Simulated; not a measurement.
According to DFT-PBEsol with PAW potentials, BN in the rock salt structure (Fm-3m) relaxes to a = 3.483 Å. N has 6 nearest neighbours from 1.74 Å (octahedral); B has 6 nearest neighbours from 1.74 Å (octahedral). Its formation energy from the elements is 341 meV/atom, with no fitted shifts.

The Kohn–Sham gap is 1.28 eV (indirect). The valence maximum lies on the K–Γ line, 56 % of the way from K and the conduction minimum at X (3 equivalent valleys). The screened hybrid HSE06 puts the gap at 2.25 eV. The electron mass is 0.34, 0.34, 1.8 mₑ (principal values).

An equation-of-state fit gives a bulk modulus of 398 GPa. The relaxed-ion elastic constants in GPa are C11 = 572, C12 = 312, C44 = 635. The elastic constants imply a Debye temperature near 1760 K. Perturbation theory gives ε∞ = 8.56. Born charges are N -3.84, B +3.84 e. The phonon dispersion is unstable, down to 687i cm⁻¹.

The start of the workflow was typed in or built on a structure type; neither database checked (COD, Materials Project) lists it. It is not the phase usual at ambient conditions (space group No. 186, 194, 216). The PBEsol relaxation kept the symmetry of its start. Its formation energy is positive at this level, so the cell may be metastable or incomplete. The references are the lowest solids computed at this level, not always the standard phases (solids in place of the gases).

Potentials: the later of the program's two PAW sets.
